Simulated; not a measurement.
Data:

Os (diamond, Fd-3m), a = 5.5011 Å, b = 5.5011 Å, c = 5.5011 Å, α = 90.00°, β = 90.00°, γ = 90.00°; the cell used has 2 atoms.

This is the PBEsol-relaxed structure.

All from plane-wave PAW PBEsol, unless another level is named. Predict the Debye temperature from the elastic constants.

84.6 K.

Predict the highest zone-centre frequency.

245 cm⁻¹.

Predict the elastic constants (relaxed ions, GPa).

C11 = 230, C12 = 221, C44 = 9.4.

The start of the workflow was typed in or built on a structure type; neither database checked (COD, Materials Project) lists it. It is not the phase usual at ambient conditions (space group No. 194). The cell was relaxed with PBEsol under the symmetry of its start; of distortions, only those at the zone centre were tested. The run is not spin-polarised. As this level gives no gap, shear constants depend on the k-mesh and smearing (Fermi–Dirac, 0.1 eV here). As this level gives no gap, phonon frequencies hold no LO–TO term and depend on the k-mesh and smearing (Fermi–Dirac, 0.1 eV here). Scalar-relativistic: spin–orbit coupling is off unless named, which matters more the heavier the elements.

Potentials: the earlier of the program's two PAW sets. The files were generated under PBE; for other functionals the program regenerates the frozen cores, and for LDA and PBEsol the local potential too.
